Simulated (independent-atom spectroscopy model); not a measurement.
**Ho₂B₄O₉: X-ray fluorescence**

Material: Ho₂B₄O₉, density 6.134 g/cm³ (from a DFT-relaxed cell). Calculated with the Sherman equation for a thick sample under monochromatic light: primary fluorescence only, ideal detector. Only a fixed set of main lines is modelled (Kα, Kβ; from Sc Lℓ, Lη, Lα, Lβ1-4,6,15, Lγ1-3; from Gd Mα and Mβ, which are rough), and Siegbahn partners within 80 eV are merged at their weighted mean. Lines under 1 keV or 0.3 % are left out.

Conditions: 40 keV photons, incidence 45°, take-off 45° from the surface.

| energy (keV) | assignment | relative intensity | depth (μm) |
| --- | --- | --- | --- |
| 1.348 | Ho Mα1,2 | 1.2 | 0.74 |
| 5.943 | Ho Lℓ | 3.2 | 6.2 |
| 6.716 | Ho Lα1,2 | 100.0 | 8.4 |
| 6.790 | Ho Lη | 1.8 | 8.6 |
| 7.471 | Ho Lβ4 | 29.6 | 11 |
| 7.526 | Ho Lβ1 | 88.4 | 11 |
| 7.635 | Ho Lβ6 | 1.4 | 11 |
| 7.653 | Ho Lβ3 | 43.2 | 12 |
| 7.910 | Ho Lβ2,15 | 25.3 | 13 |
| 8.757 | Ho Lγ1 | 9.1 | 6.5 |
| 9.072 | Ho Lγ2,3 | 8.3 | 5.3 |

The depth is the 1/e sampling depth of each line in this geometry.

No peak is listed for B, O: its lines are not excited, lie outside the range or fall under the cut.
